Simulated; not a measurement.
Li$_{2}$O$_{2}$:
```cif
data_Li4O4
_chemical_formula_sum 'Li4 O4'
_space_group_name_H-M_alt 'P63/mmc'
_space_group_IT_number 194
_space_group_name_Hall '-P 6c 2c'
_cell_length_a 3.11735
_cell_length_b 3.11735
_cell_length_c 7.61043
_cell_angle_alpha 90.000
_cell_angle_beta 90.000
_cell_angle_gamma 120.000
loop_
_atom_site_label
_atom_site_type_symbol
_atom_site_symmetry_multiplicity
_atom_site_Wyckoff_symbol
_atom_site_fract_x
_atom_site_fract_y
_atom_site_fract_z
_atom_site_occupancy
Li1 Li 2 a 0.00000 0.00000 0.00000 1
Li2 Li 2 c 0.33333 0.66667 0.25000 1
O1 O 4 f 0.66667 0.33333 0.15170 1
```

Relaxed at zero pressure with HSE06 (plane waves, PAW).

Problem. The volume is raised by 6 % and shape and atoms relax at that volume. What pressure results, and how do the axes share the change?

Solution. -4.0 GPa; a 1.8 %, b 1.8 %, c 2.3 %; the energy rises by 6 meV/atom.

Problem. The gap sampled on the k-mesh is 4.68 eV before. And after?

Solution. 4.52 eV.

Problem. Give the new structure.

Solution. 
Space group P6₃/mmc (No. 194); a = b = 3.174 Å, c = 7.782 Å, α = β = 90.00°, γ = 120.00°

| atom | site | symmetry | x | y | z |
|---|---|---|---|---|---|
| Li | 2a | -3m. | 0.0000 | 0.0000 | 0.0000 |
| Li | 2c | -6m2 | 0.3333 | 0.6667 | 0.2500 |
| O | 4f | 3m. | 0.6667 | 0.3333 | 0.1536 |

The phase is kept; no other phase was compared at this pressure.

Space group P6_3/mmc. The workflow started from a Materials Project entry (that database holds measured and hypothetical structures alike); the Crystallography Open Database files this formula in space group No. 194, but the cells were not matched. Whether it is the stable phase at ambient conditions was not checked. The cell was relaxed with HSE06 under the symmetry of its start; whether a distortion lowers the energy is not shown.

Potentials: the later of the program's two PAW sets.
